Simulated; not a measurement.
A starting guess for LaN:

```yaml
crystal:
  lattice:
    - [0.00000, 2.83964, 2.83964]
    - [2.83964, 0.00000, 2.83964]
    - [2.83964, 2.83964, 0.00000]
  atoms:
    - { symbol: N, position: [0.25000, 0.25000, 0.25000] }
    - { symbol: La, position: [0.00000, 0.00000, 0.00000] }
```

Question: What pressure does PBEsol (plane waves, PAW) find here?

Answer: -5.7 GPa.

Question: Cell and atoms are relaxed under the start's symmetry. What changes?

Answer: The volume shrinks by 6.8 % and the energy changes by -30 meV/atom; space group F-43m. Structure at the end of this first relaxation, on a coarse k-mesh:
```yaml
crystal:
  lattice:
    - [0.00000, 2.77329, 2.77329]
    - [2.77329, 0.00000, 2.77329]
    - [2.77329, 2.77329, 0.00000]
  atoms:
    - { symbol: N, position: [0.25000, 0.25000, 0.25000] }
    - { symbol: La, position: [0.00000, 0.00000, 0.00000] }
```

The start of the workflow was typed in or built on a structure type; neither database checked (COD, Materials Project) lists it. COD files the formula under space group No. 225. Its standing as an ambient phase is unchecked. The cell was relaxed with PBEsol under the symmetry of its start; whether a distortion lowers the energy is not shown. Scalar-relativistic: spin–orbit coupling is off unless named, which matters more the heavier the elements.

Potentials: the earlier of the program's two PAW sets. The files were generated under PBE; for other functionals the program regenerates the frozen cores, and for LDA and PBEsol the local potential too.
